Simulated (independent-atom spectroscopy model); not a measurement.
**X-ray reflectivity of WSe₂ / CdTe / Pt / Si**

Simulated: specular X-ray reflectivity by Parratt recursion with Névot-Croce roughness and Henke factors; no beam divergence or background; θ is the grazing angle of incidence, not 2θ. Photon energy 8047.8 eV; layers from the top.

| layer | density (g/cm³) | thickness (nm) | roughness of its top (nm) |
| --- | --- | --- | --- |
| WSe₂ | 8.49 | 2.22 | 0.74 |
| CdTe | 5.84 | 8.58 | 0.3 |
| Pt | 21 | 48 | 0.43 |
| Si | 2.33 | substrate | 0.55 |

| θ (°) | log₁₀ R |
| --- | --- |
| 0.07 | -0.01 |
| 0.09 | -0.02 |
| 0.11 | -0.02 |
| 0.13 | -0.03 |
| 0.15 | -0.03 |
| 0.17 | -0.04 |
| 0.19 | -0.05 |
| 0.21 | -0.05 |
| 0.23 | -0.06 |
| 0.25 | -0.07 |
| 0.27 | -0.09 |
| 0.29 | -0.11 |
| 0.31 | -0.13 |
| 0.33 | -0.16 |
| 0.35 | -0.22 |
| 0.37 | -0.29 |
| 0.39 | -0.42 |
| 0.41 | -0.60 |
| 0.43 | -0.71 |
| 0.45 | -0.62 |
| 0.47 | -0.46 |
| 0.49 | -0.36 |
| 0.51 | -0.31 |
| 0.53 | -0.30 |
| 0.55 | -0.34 |
| 0.57 | -0.44 |
| 0.59 | -0.63 |
| 0.61 | -0.87 |
| 0.63 | -1.15 |
| 0.65 | -1.41 |
| 0.67 | -1.69 |
| 0.69 | -1.94 |
| 0.71 | -1.84 |
| 0.73 | -1.90 |
| 0.75 | -1.87 |
| 0.77 | -1.64 |
| 0.79 | -1.71 |
| 0.81 | -1.74 |
| 0.83 | -1.58 |
| 0.85 | -1.69 |

The reflectivity stays below one half from 0.39° on. Away from its ends the grid shows 4 minima deeper than 0.02 in log₁₀ R, and log₁₀ R is -1.7 at 0.85°. Above the critical angle this step would barely resolve the fastest fringes.
